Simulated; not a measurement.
Molecular dynamics on a 2×2×2 supercell (32 atoms) of TlAlO2 (ordering on rocksalt), relaxed with r2SCAN. Forces come from PBE in a plane-wave code: constant energy and volume (NVE), velocities drawn at 1300 K, steps of 2 fs. Spin polarisation is off, nuclei are classical, and the run is far too short for thermal averages. The structure comes from a prototype and may be hypothetical.

```yaml
crystal:
  lattice:
    - [6.7899432782, 0.0, 0.0]
    - [0.0, 6.7899432782, 0.0]
    - [0.0, 0.0, 9.7830030611]
  atoms:
    - { symbol: Tl, position: [0.0, 0.0, 0.0] }
    - { symbol: O, position: [0.0, 0.0, 0.25] }
    - { symbol: Al, position: [0.25, 0.25, 0.25] }
    - { symbol: O, position: [0.25, 0.25, 0.0] }
    - { symbol: Tl, position: [0.0, 0.0, 0.5] }
    - { symbol: O, position: [0.0, 0.0, 0.75] }
    - { symbol: Al, position: [0.25, 0.25, 0.75] }
    - { symbol: O, position: [0.25, 0.25, 0.5] }
    - { symbol: Tl, position: [0.0, 0.5, 0.0] }
    - { symbol: O, position: [0.0, 0.5, 0.25] }
    - { symbol: Al, position: [0.25, 0.75, 0.25] }
    - { symbol: O, position: [0.25, 0.75, 0.0] }
    - { symbol: Tl, position: [0.0, 0.5, 0.5] }
    - { symbol: O, position: [0.0, 0.5, 0.75] }
    - { symbol: Al, position: [0.25, 0.75, 0.75] }
    - { symbol: O, position: [0.25, 0.75, 0.5] }
    - { symbol: Tl, position: [0.5, 0.0, 0.0] }
    - { symbol: O, position: [0.5, 0.0, 0.25] }
    - { symbol: Al, position: [0.75, 0.25, 0.25] }
    - { symbol: O, position: [0.75, 0.25, 0.0] }
    - { symbol: Tl, position: [0.5, 0.0, 0.5] }
    - { symbol: O, position: [0.5, 0.0, 0.75] }
    - { symbol: Al, position: [0.75, 0.25, 0.75] }
    - { symbol: O, position: [0.75, 0.25, 0.5] }
    - { symbol: Tl, position: [0.5, 0.5, 0.0] }
    - { symbol: O, position: [0.5, 0.5, 0.25] }
    - { symbol: Al, position: [0.75, 0.75, 0.25] }
    - { symbol: O, position: [0.75, 0.75, 0.0] }
    - { symbol: Tl, position: [0.5, 0.5, 0.5] }
    - { symbol: O, position: [0.5, 0.5, 0.75] }
    - { symbol: Al, position: [0.75, 0.75, 0.75] }
    - { symbol: O, position: [0.75, 0.75, 0.5] }
kpoints:
  mp_grid: { grid: [2, 2, 2] }
hamiltonian:
  xc: pbe
scf:
  occupations: { method: fermi_dirac, width: 0.112 }
md:
  ensemble: nve
  temperature: 1300
  timestep: 2.0
  n_steps: 40
  initial_velocities: maxwell_boltzmann
  seed: 3282
```

Run as `dft run input.yaml --threads 4 --pin off --max-ram 3686MiB --backend cpu --events-out ev --progress --plain --runs-dir out`.

**Question.** It ran on 4 threads of Arm Neoverse V2, with other jobs on the host, load about 0.9 per core. About how long did it take, and what peak of host memory did it reach?

**Answer.** About 5 min, with a peak of 2 GiB.

**Question.** How do temperature and energy develop?

**Answer.** The temperature goes from 1300 K to 3615 K in 80 fs. The free energy ends below that of the starting lattice, which is therefore no minimum: the cell is distorting and heats up. The conserved energy stays within 3.79 meV an atom. By the last step the atoms have moved 0.78 Å in the root mean square, the drift of the whole cell taken out, 2.18 Å at most.
```tsv
step	t (fs)	T (K)	free energy F from step 0 (meV/atom)	kinetic energy (meV/atom)	largest force (eV/Å)
0	0	1300	0.0	162.8	0.00
1	2	1301	-0.2	163.0	0.30
2	4	1306	-0.8	163.6	0.58
3	6	1316	-1.9	164.7	0.86
4	8	1332	-4.0	166.8	1.14
5	10	1360	-7.4	170.2	1.53
6	12	1403	-12.8	175.7	1.98
7	14	1469	-21.0	183.9	2.49
8	16	1563	-32.8	195.8	3.01
9	18	1693	-49.1	212.0	3.50
10	20	1862	-70.2	233.1	3.88
11	22	2065	-95.9	258.6	4.11
12	24	2292	-124.4	287.0	4.16
13	26	2519	-153.2	315.5	4.04
14	28	2725	-179.2	341.2	5.09
15	30	2894	-200.5	362.4	6.30
16	32	3024	-216.9	378.7	6.49
17	34	3120	-229.1	390.7	7.55
18	36	3172	-235.9	397.1	7.98
19	38	3142	-232.8	393.4	7.02
20	40	2995	-214.3	375.0	7.03
21	42	2768	-184.7	346.6	9.48
22	44	2615	-164.1	327.5	11.68
23	46	2704	-175.2	338.5	12.86
24	48	3011	-215.7	377.0	10.48
25	50	3322	-256.2	416.0	6.24
26	52	3451	-272.2	432.1	6.91
27	54	3385	-262.6	423.8	11.51
28	56	3244	-244.0	406.2	13.33
29	58	3131	-229.9	392.0	11.60
30	60	3044	-219.3	381.1	8.13
31	62	2950	-207.4	369.3	5.81
32	64	2845	-194.1	356.2	5.58
33	66	2738	-180.8	342.9	5.25
34	68	2633	-167.7	329.7	5.98
35	70	2531	-154.8	317.0	8.26
36	72	2462	-145.6	308.3	10.72
37	74	2495	-148.9	312.4	12.77
38	76	2716	-176.5	340.1	13.27
39	78	3133	-229.9	392.3	11.26
40	80	3615	-291.8	452.7	7.45
```

Positions (Å) and forces (eV/Å) at step 40:
```
Tl   0.225   0.063   0.211     0.452  -1.021  -1.274
O   -0.300   0.075   2.427    -1.599  -0.308   0.117
Al   2.006   2.111   3.039    -1.296  -0.198  -2.025
O    0.827   1.992   1.237     0.363   0.421   3.018
Tl   0.098   0.083   4.912    -0.583  -1.658   0.189
O    0.059   0.224   7.469     1.004  -0.987   0.211
Al   1.769   1.271   7.255    -2.423  -2.165  -0.573
O    1.803   1.803   5.092    -1.140  -1.289   1.958
Tl   0.020   3.406  -0.136    -0.130   0.524   0.392
O   -2.098   2.946   1.896     0.548   0.508   1.982
Al   1.982   5.446   2.505    -1.853   2.482   0.045
O    1.454   5.007  -0.741     1.307  -1.491  -2.035
Tl  -0.076   3.470   5.024    -1.157   0.671   0.072
O    0.774   2.687   7.671     0.727  -0.812  -0.783
Al   1.894   3.954   7.539     0.676   4.635  -0.333
O    2.272   5.140   5.638    -1.636  -0.318   3.296
Tl   3.139  -0.063  -0.051    -0.403   1.007   0.186
O    3.445  -0.597   2.063     2.495  -1.692   0.714
Al   5.916   1.772   2.179     1.892  -0.986  -0.112
O    5.436   1.532  -0.431    -1.049   0.710  -0.542
Tl   3.378   0.070   4.640     1.657  -0.402  -0.600
O    3.688   0.407   7.503    -4.300  -5.386  -0.346
Al   4.415   1.750   7.194     6.949   2.687   0.107
O    5.254   1.528   5.757    -0.179   1.010  -1.475
Tl   3.689   3.281  -0.115    -1.510   0.069   1.160
O    2.140   3.842   2.643    -0.091  -2.572   0.327
Al   5.030   4.616   2.458    -0.779   2.025   1.917
O    5.464   5.157  -0.361    -1.400   0.607  -0.068
Tl   3.133   3.426   4.915     3.948   1.212  -0.820
O    3.436   3.063   7.284    -2.251   1.627  -0.789
Al   5.299   5.726   7.743     1.687   1.240  -1.193
O    4.813   4.811   4.348     0.074  -0.151  -2.720
```
